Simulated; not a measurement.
**Relaxing Ti$_{16}$Ru**

The calculation used DFT PBE, scalar-relativistic, plane waves, PAW. (420 eV cutoff, 4×4×4 k-mesh, shifted by half a step, Gaussian smearing of 0.10 eV, no spin polarisation)

What was changed: Ru after trading places with the vacancy, charge +0, atoms relaxed.


Spin polarisation was left out.

Command:

```bash
dft run input.yaml --threads 4 --pin off --max-ram 8192MiB --backend cpu --events-out ev --progress --plain --runs-dir out
```

Input:

```yaml
crystal:
  lattice:
    - [-2.2897681512, 3.9659947755, -5.6643452928]
    - [4.5795363024, 0.0, -5.6643452928]
    - [-2.2897681512, -3.9659947755, -5.6643452928]
  atoms:
    - { symbol: Ru, position: [0.3333333333, 0.3333333333, 0.3333333333] }
    - { symbol: Ti, position: [0.0, 0.0, 0.0] }
    - { symbol: Ti, position: [0.8333333333, 0.8333333333, 0.8333333333] }
    - { symbol: Ti, position: [0.6666666667, 0.6666666667, 0.6666666667] }
    - { symbol: Ti, position: [0.5, 0.5, 0.5] }
    - { symbol: Ti, position: [0.0833333333, 0.75, 0.4166666667] }
    - { symbol: Ti, position: [0.9166666667, 0.5833333333, 0.25] }
    - { symbol: Ti, position: [0.75, 0.4166666667, 0.0833333333] }
    - { symbol: Ti, position: [0.5833333333, 0.25, 0.9166666667] }
    - { symbol: Ti, position: [0.4166666667, 0.0833333333, 0.75] }
    - { symbol: Ti, position: [0.25, 0.9166666667, 0.5833333333] }
    - { symbol: Ti, position: [0.75, 0.0833333333, 0.4166666667] }
    - { symbol: Ti, position: [0.5833333333, 0.9166666667, 0.25] }
    - { symbol: Ti, position: [0.4166666667, 0.75, 0.0833333333] }
    - { symbol: Ti, position: [0.25, 0.5833333333, 0.9166666667] }
    - { symbol: Ti, position: [0.0833333333, 0.4166666667, 0.75] }
    - { symbol: Ti, position: [0.9166666667, 0.25, 0.5833333333] }
basis:
  ecutwfc: 420
  xc_grid: 2
kpoints:
  mp_grid: { grid: [4, 4, 4], shift: [0.5, 0.5, 0.5] }
hamiltonian:
  xc: pbe
scf:
  occupations: { method: gaussian, width: 0.1 }
output:
  forces: true
  stress: false
  eigenvalues: true
relax:
  adjacent_minimum: "off"
  f_tol: 0.02
  max_steps: 60
```

F is the free energy.

Steps:

```csv
step,F − F(1) (eV),largest force component (eV/Å)
1,0.0000,0.423
2,-0.0786,0.497
3,-0.1977,0.126
4,-0.2084,0.107
5,-0.2190,0.093
6,-0.2342,0.202
7,-0.2389,0.083
8,-0.2443,0.036
9,-0.2444,0.003
```

Relaxed structure:

```yaml
crystal:
  lattice:
    - [-2.28977, 3.96599, -5.66435]
    - [4.57954, 0.00000, -5.66435]
    - [-2.28977, -3.96599, -5.66435]
  atoms:
    - { symbol: Ru, position: [0.35548, 0.35548, 0.35548] }
    - { symbol: Ti, position: [0.99708, 0.99708, 0.99708] }
    - { symbol: Ti, position: [0.83307, 0.83307, 0.83307] }
    - { symbol: Ti, position: [0.66600, 0.66600, 0.66600] }
    - { symbol: Ti, position: [0.50401, 0.50401, 0.50401] }
    - { symbol: Ti, position: [0.08397, 0.73913, 0.41553] }
    - { symbol: Ti, position: [0.91622, 0.58466, 0.24934] }
    - { symbol: Ti, position: [0.73913, 0.41553, 0.08397] }
    - { symbol: Ti, position: [0.58466, 0.24934, 0.91622] }
    - { symbol: Ti, position: [0.41553, 0.08397, 0.73913] }
    - { symbol: Ti, position: [0.24934, 0.91622, 0.58466] }
    - { symbol: Ti, position: [0.73913, 0.08397, 0.41553] }
    - { symbol: Ti, position: [0.58466, 0.91622, 0.24934] }
    - { symbol: Ti, position: [0.41553, 0.73913, 0.08397] }
    - { symbol: Ti, position: [0.24934, 0.58466, 0.91622] }
    - { symbol: Ti, position: [0.08397, 0.41553, 0.73913] }
    - { symbol: Ti, position: [0.91622, 0.24934, 0.58466] }
```

The run converged. The run took 2.5 min on 4 threads of Arm Neoverse V1, with other jobs on the host, peak memory 1.1 GiB.